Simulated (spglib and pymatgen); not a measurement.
This cell was written in a non-standard basis with a shifted origin.

```cif
data_H3KMg
_chemical_formula_sum 'H3 K1 Mg1'
_space_group_name_H-M_alt 'P 1'
_space_group_IT_number 1
_cell_length_a 5.64003
_cell_length_b 6.90759
_cell_length_c 5.64003
_cell_angle_alpha 144.736
_cell_angle_beta 60.000
_cell_angle_gamma 90.000
loop_
_space_group_symop_operation_xyz
  'x, y, z'
loop_
_atom_site_label
_atom_site_type_symbol
_atom_site_fract_x
_atom_site_fract_y
_atom_site_fract_z
_atom_site_occupancy
H1 H 0.74654 0.28563 0.92402 1
H2 H 0.24654 0.28563 0.42402 1
H3 H 0.24654 0.28563 0.92402 1
K1 K 0.74654 0.28563 0.42402 1
Mg1 Mg 0.74654 0.78563 0.42402 1
```

Problem. Find the space group, the conventional cell and the occupied Wyckoff positions.

Solution. Cubic, point group m-3m, Pearson symbol cP5, cubic perovskite structure; the primitive cell holds 5 atoms. Sites, in one of the equivalent choices of origin:

Space group Pm-3m (No. 221); a = 3.988 Å, b = 3.988 Å, c = 3.988 Å, α = 90.00°, β = 90.00°, γ = 90.00°

```
atom  site  symmetry       x       y       z
----  ----  --------  ------  ------  ------
K       1a      m-3m  0.0000  0.0000  0.0000
Mg      1b      m-3m  0.5000  0.5000  0.5000
H       3c    4/mm.m  0.0000  0.5000  0.5000
```

Coordinates from mp-23737 of the Materials Project (computed, not measured). By spglib and pymatgen, symprec 0.01 Å.
